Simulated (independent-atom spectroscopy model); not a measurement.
## Data sheet for Dy₃Pt from an independent-atom model

Density 10.423 g/cm³ (from a DFT-relaxed cell); formula mass 683 g/mol; mass fractions Dy 71.4 %, Pt 28.6 %.

**Photon attenuation.** Calculated by the mixture rule from the Elam, Ravel and Sieber tables (narrow beam).

```
hν (keV)  μ/ρ (cm²/g)  half-value layer (mm)  photo (%)  coherent (%)  incoherent (%)
       3         1565               0.000425       99.4           0.6             0.0
      15        117.7                0.00565       97.7           2.2             0.1
      20        55.67                 0.0119       96.5           3.3             0.1
    29.3        20.38                 0.0326       94.0           5.5             0.4
      50        5.007                  0.133       87.8          10.1             2.0
   59.54        10.44                 0.0637       95.3           3.7             1.0
     100        3.827                  0.174       93.0           4.3             2.7
   140.5        1.608                  0.414       88.2           5.6             6.2
     511       0.1236                   5.38       37.9           6.6            55.4
```

**Photoelectron survey.** Peak areas are calculated for a homogeneous solid (computed cross sections, dipole angular factors, TPP-2M paths, tabulated binding energies of the elements, no chemical shifts). The TPP-2M gap parameter is set to 0, which shortens the paths if the solid is an insulator. Listed are full shells bound by more than 14 eV, with kinetic energy above 150 eV and area above 1 % of the strongest (a doublet is listed only if both partners pass the cuts on binding and kinetic energy, and then whole if its stronger partner passes 1 %); Auger lines and the 2s levels of N, O and F are left out, and shallow levels are bands in real solids.

Conditions: photon energy 1486.7 eV, 90° between source and analyser.

```
binding energy (eV)  assignment  relative intensity
               26.3       Dy 5p                 7.5
               49.9       Dy 5s                 2.7
               51.7    Pt 5p3/2                 3.0
               65.3    Pt 5p1/2                 1.3
               71.2    Pt 4f7/2                22.4
               74.5    Pt 4f5/2                17.6
              101.7       Pt 5s                 1.4
              153.6       Dy 4d                90.2
              293.2    Dy 4p3/2                32.0
              314.6    Pt 4d5/2                26.7
              331.6    Pt 4d3/2                17.8
              333.5    Dy 4p1/2                14.3
              414.2       Dy 4s                12.1
              519.4    Pt 4p3/2                12.3
              609.1    Pt 4p1/2                 4.3
              725.4       Pt 4s                 3.7
             1292.0    Dy 3d5/2               100.0
             1333.0    Dy 3d3/2                61.3
```

**X-ray fluorescence.** Simulated primary fluorescence of a thick homogeneous sample (Sherman equation, xraylib cascade cross sections); no secondary enhancement or detector response. Only a fixed set of main lines is modelled (Kα, Kβ; from Sc Lℓ, Lη, Lα, Lβ1-4,6,15, Lγ1-3; from Gd Mα and Mβ, which are rough), and Siegbahn partners within 80 eV are merged at their weighted mean. Lines under 1 keV or 0.3 % are left out.

Conditions: 22.163 keV photons, incidence 45°, take-off 45° from the surface.

```
energy (keV)  assignment  relative intensity  depth (μm)
       1.291    Dy Mα1,2                0.94        0.36
       2.050    Pt Mα1,2                 1.9        0.24
       2.127       Pt Mβ                 1.0        0.26
       5.743       Dy Lℓ                 3.2         1.8
       6.491    Dy Lα1,2               100.0         2.4
       6.534       Dy Lη                 1.7         2.4
       7.204      Dy Lβ4                19.1         3.0
       7.248      Dy Lβ1                79.8         3.0
       7.370      Dy Lβ3                28.0         3.1
       7.374      Dy Lβ6                 1.3         3.1
       7.636   Dy Lβ2,15                23.7         3.3
       8.266       Pt Lℓ                 5.6         2.2
       8.426      Dy Lγ1                10.8         2.3
       8.737    Dy Lγ2,3                 7.6         2.0
       9.362      Pt Lα2                11.0         2.1
       9.443      Pt Lα1                98.7         2.1
       9.975       Pt Lη                 1.9         2.4
      10.840      Pt Lβ6                 1.8         2.9
      10.854      Pt Lβ4                 9.7         2.9
      11.071      Pt Lβ1                89.0         3.0
      11.235      Pt Lβ3                12.2         3.1
      11.248   Pt Lβ2,15                29.5         3.1
      12.942      Pt Lγ1                20.7         3.6
      13.273      Pt Lγ2                 3.2         3.8
      13.361      Pt Lγ3                 3.8         3.5
```

The depth is the 1/e sampling depth of each line in this geometry.
